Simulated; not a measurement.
GdSi, relaxation

The input file (plane waves):

```yaml
crystal:
  lattice:
    - [8.097294, 0.045452, -0.054789]
    - [0.021994, 4.013063, 0.03163]
    - [-0.039534, 0.047167, 5.880105]
  atoms:
    - { symbol: Gd, position: [0.181981, 0.221004, 0.424604], spin: 7.0 }
    - { symbol: Gd, position: [0.317001, 0.712013, 0.86542], spin: 7.0 }
    - { symbol: Gd, position: [0.680508, 0.228743, 0.122268], spin: 7.0 }
    - { symbol: Gd, position: [0.788375, 0.723432, 0.626229], spin: 7.0 }
    - { symbol: Si, position: [0.523802, 0.272234, 0.620696] }
    - { symbol: Si, position: [0.937427, 0.745524, 0.088807] }
    - { symbol: Si, position: [0.031358, 0.199728, 0.829013] }
    - { symbol: Si, position: [0.444627, 0.770051, 0.368446] }
kpoints:
  mp_grid: { grid: [3, 5, 3], shift: [0.5, 0.0, 0.0] }
magnetization:
  spin_polarized: true
scf:
  occupations: { method: fermi_dirac, width: 0.0244 }
  lower_state_search: "off"
hamiltonian:
  pseudopotentials: { kind: paw }
  xc: pbe
basis:
  ecutwfc: 420
  fft_grid_basis: typed
relax:
  max_steps: 60
  cell: { p_target: 0.0 }
  f_tol: 0.03
output:
  forces: true
  stress: true
  eigenvalues: true
  bader: false
  populations: true
  elf: true
  write_potential: true
  volumetric_format: npy
  dos:
    e_range: [-12, 8]
    de: 0.05
    projected: { site_lists: { Gd: [Gd], Si: [Si] } }
checkpoint:
  read: saved_state
```

Run with:

```bash
dft run input.yaml --threads 2 --pin off --max-ram 4096MiB --backend cpu --events-out ev --progress --plain --runs-dir out
```

Origin of the cell: a strained cell with displaced atoms, so it need not be a known compound.

The saved state is a converged single point of the same cell, with its larger moments on Gd1 up, Gd2 up, Gd3 up, Gd4 up.

Output (shortened):

```
Gd: projections on atomic orbitals take those of the free atom [Kr 4d10] 4f7 5s2 5p6 5d1 6s2, of charge +0.00 (hamiltonian.pseudopotentials.projection_atoms); the dataset's partial waves leav […]
Pseudopotentials: kind: paw
Pseudopotential: Gd, paw, valence charge 18, recommended cutoff 420 eV (normal), Gd.paw
Pseudopotential: Si, paw, valence charge 4, recommended cutoff 420 eV (normal), Si.paw
Functional definition: PBE
  exchange = pbe_x(kappa = kappa, mu = beta*pi^2/3)
  correlation = pbe_c(beta = beta)
Crystal: 8 atoms, lattice volume = 191.047 Å³
Basis set: ecut = 420 eV, 3731 PW (Γ), exchange–correlation on 120×54×80 points (8 copies of the dense FFT grid, shifted against one another)
Bands: 70, of which v1, the nominal top of the filled ones, is band 44 counted from 1 (43 counted from 0)
Symmetry: 1 space group operations
[… 9 lines left out …]
Starting moments: Σ|m| = 28 μB on 4 of 8 sites; this step starts from the density that it was given
Functional: x = pbe(κ = 0.804, μ = 0.219515), c = pbe(β = 0.066725)
SCF iter   1: F=—  HF=-39877.310705 eV  Δρ=4.98e-4  dr2=3.94e-4  dr2_m=1.37e-4  M=28.939 μB ∫|m|=29.352 μB
SCF iter   2: F=—  HF=-39877.311807 eV  Δρ=3.55e-4  dr2=2.05e-4  dr2_m=6.62e-5  M=28.939 μB ∫|m|=29.351 μB
SCF iter   3: F=—  HF=-39877.312465 eV  Δρ=1.53e-4  dr2=2.50e-5  dr2_m=2.75e-5  M=28.938 μB ∫|m|=29.351 μB
SCF iter   4: F=—  HF=-39877.312681 eV  Δρ=9.70e-5  dr2=6.14e-6  dr2_m=1.40e-5  M=28.938 μB ∫|m|=29.351 μB
SCF iter   5: F=—  HF=-39877.312805 eV  Δρ=6.64e-5  dr2=1.01e-6  dr2_m=7.28e-6  M=28.938 μB ∫|m|=29.351 μB
SCF iter   6: F=—  HF=-39877.312928 eV  Δρ=9.99e-6  dr2=1.46e-7  dr2_m=1.26e-7  M=28.938 μB ∫|m|=29.351 μB
SCF iter   7: F=-39877.312929 eV  HF=-39877.312928 eV  Δρ=7.51e-6  dr2=7.42e-8  dr2_m=7.96e-8  M=28.938 μB ∫|m|=29.351 μB
relax step   1: F+E_penalty+E_count = -39877.312929 eV  Δ(F+E_penalty+E_count) = +0.000e0 eV  max|allowed force component| = 2.332e0 eV/Å  Δτ_max = 0.0000 Å  P = -1.780 GPa  Ω = 191.047 Å³  ( […]
relax step   2: F+E_penalty+E_count = -39878.240168 eV  Δ(F+E_penalty+E_count) = -9.272e-1 eV  max|allowed force component| = 9.074e-1 eV/Å  Δτ_max = 0.1949 Å  P = -2.456 GPa  Ω = 186.403 Å³ […]
relax step   3: F+E_penalty+E_count = -39878.591429 eV  Δ(F+E_penalty+E_count) = -3.513e-1 eV  max|allowed force component| = 8.185e-2 eV/Å  Δτ_max = 0.1759 Å  P = +0.239 GPa  Ω = 178.140 Å³ […]
relax step   4: F+E_penalty+E_count = -39878.596258 eV  Δ(F+E_penalty+E_count) = -4.829e-3 eV  max|allowed force component| = 2.475e-2 eV/Å  Δτ_max = 0.0233 Å  P = +0.081 GPa  Ω = 178.540 Å³ […]
relax step   5: F+E_penalty+E_count = -39878.597983 eV  Δ(F+E_penalty+E_count) = -1.725e-3 eV  max|allowed force component| = 5.850e-3 eV/Å  Δτ_max = 0.0030 Å  P = +0.006 GPa  Ω = 178.692 Å³ […]
relax step   6: F+E_penalty+E_count = -39878.596079 eV  Δ(F+E_penalty+E_count) = +1.904e-3 eV  max|allowed force component| = 5.779e-3 eV/Å  Δτ_max = 0.0000 Å  P = -0.005 GPa  Ω = 178.692 Å³  stress off target by 2.05e-2 GPa […]
SCF 6 converged in 8 iterations: F = -39878.596079 eV  dr2 = 1.85e-11
basis re-selected at this cell: Δ(F+E_penalty+E_count) = +1.904e-3 eV, ΔP = -0.011 GPa vs the last step (what re-selecting the basis moved, of the pressure what is left beyond the Pulay corre […]
SCF converged after 8 iterations
Magnetization: 28.7924 μB (58.3962 up, 29.6038 down)
Absolute magnetization: 29.1982 μB (∫|ρ↑−ρ↓|, with the PAW one-centre terms)
Spin contamination: 0.1034 ħ² per cell (⟨S²⟩ above its minimum at these occupations)
Per-site moments (μB) at R_I (Å): [(7.021971, 1.234237), (7.021970, 1.234214), (7.021968, 1.234223), (7.021973, 1.234246), (-0.039723, 1.027133), (-0.039745, 1.027171), (-0.039745, 1.027171), (-0.039724, 1.027133)]
Free energy (F): -39878.596079 eV
Harris-Foulkes:  -39878.596079 eV  (|F-HF|=0.00e0)
Internal energy: -39878.583131 eV  (E = F + TS)
E sigma→0 (E₀):  -39878.589605 eV
Entropy (-TS):   -0.012948 eV (-1.618 meV/atom)
Fermi energy:    12.260313 eV
--- Per-component energies (eV) ---
  E_band       = 2.187228
  E_kinetic    = 1781.914547
  E_local      = -8830.186591  (includes V_loc(G=0)·N_el)
  E_nonlocal   = 1252.370817
  E_hartree    = 3712.828430
  E_xc         = -1160.222582
  E_vxc        = -1207.275420  (∫ρ·V_xc dr)
  E_paw        = -27845.066974  (= ΣΔE_a)
  E_vpaw       = -420.293262  (= ΣTr[D̂ρ^β])
  E_aug_tail   = 0.000026  (compensation charges beyond the density's cutoff)
  E_ewald      = -8790.220805
  E_smearing   = -0.012948  (= −TS)
  Σ components = -39878.596079   (vs F -39878.596079, Δ=0.00e0)
--- Forces (eV/Å), atoms counted from 1 ---
  atom   1  Gd    -0.005779     0.000088     0.001677
  atom   2  Gd     0.005615     0.000045     0.002141
  atom   3  Gd    -0.005587     0.000096    -0.002126
  atom   4  Gd     0.005421    -0.000043    -0.001846
  atom   5  Si     0.002421     0.000086    -0.001421
  atom   6  Si    -0.001790     0.000469    -0.002316
  atom   7  Si     0.002053    -0.000685     0.002291
  atom   8  Si    -0.002354    -0.000056     0.001600
  max |Σ_I F_I| component: 7.12e-8 eV/Å
--- Stress (GPa, compression-positive) ---
        0.003153      -0.000467       0.002503
       -0.000467       0.002728      -0.000828
        0.002503      -0.000828      -0.020235
  P = ⅓ Tr σ = -0.0048 GPa (-0.048 kbar)
--- Relaxed structure (5 steps of the walk, 5 accepted, 1 SCFs on fresh bases) ---
  F+E_penalty+E_count = -39878.596079 eV   max|allowed force component| = 5.779e-3 eV/Å   (the final SCF, on the basis selected at the relaxed cell)
  cell:  # Å, volume = 178.6922 Å³
    - [7.986690, 0.000174, -0.000135]
    - [-7.385e-5, 3.893022, -0.000109]
    - [-0.000205, 0.000301, 5.747140]
  atoms:
    - { symbol: Gd, position: [0.167714, 0.234082, 0.378392] }
    - { symbol: Gd, position: [0.308559, 0.734090, 0.878373] }
    - { symbol: Gd, position: [0.667709, 0.234088, 0.107993] }
    - { symbol: Gd, position: [0.808562, 0.734099, 0.607984] }
    - { symbol: Si, position: [0.524137, 0.234087, 0.618676] }
    - { symbol: Si, position: [0.952123, 0.734079, 0.118699] }
    - { symbol: Si, position: [0.024142, 0.234114, 0.867680] }
    - { symbol: Si, position: [0.452133, 0.734091, 0.367685] }
--- Löwdin populations: 8 sites ---
  site symbol       q [e]    m [muB]
     0     Gd     17.7521     7.2632
     1     Gd     17.7521     7.2632
     2     Gd     17.7521     7.2632
     3     Gd     17.7521     7.2632
     4     Si      4.1779    -0.0691
     5     Si      4.1779    -0.0692
     6     Si      4.1779    -0.0692
     7     Si      4.1779    -0.0691
  spilling = 0.003184 (of n_electrons = 88.000000)
```

The starting structure.

Space group P1 (No. 1); the run's cell has a = 8.098 Å, b = 4.013 Å, c = 5.880 Å, α = 89.09°, β = 90.77°, γ = 89.37°. Shortest distances: Si–Si 2.49 Å, Gd–Si 2.69 Å, Gd–Gd 3.43 Å.

The relaxed structure.

Space group Pnma (No. 62); the run's cell has a = 7.987 Å, b = 3.893 Å, c = 5.747 Å, α = 90.00°, β = 90.00°, γ = 90.00°. Shortest distances: Si–Si 2.49 Å, Gd–Si 2.99 Å.

* Free energy lowered by: 160.4 meV/atom
* Volume change: -6.47 %
* Final pressure: 0.00 GPa
* Relaxation steps listed: 6
* Formation energy (elements under the same functional, gases as molecules, uncorrected): -0.806 eV/atom
* Gap on the mesh: none (metal)
* Site moments at the end (small spheres, which read low): Gd1 +7.0, Gd2 +7.0, Gd3 +7.0, Gd4 +7.0 μB
* Total moment: 28.79 μB

Caveats: f shells without a U or exact exchange are poorly placed; no spin-orbit coupling, though heavy elements are present; the k mesh is coarse if the cell is a metal; the magnetic state was chosen at the start cell and may not be the lowest after relaxing.

The run took 3.9 min on 2 threads of Intel(R) Xeon(R) Platinum 8375C CPU @ 2.90GHz (Ice Lake), on a shared host, peak memory 0.82 GiB, from a saved density.
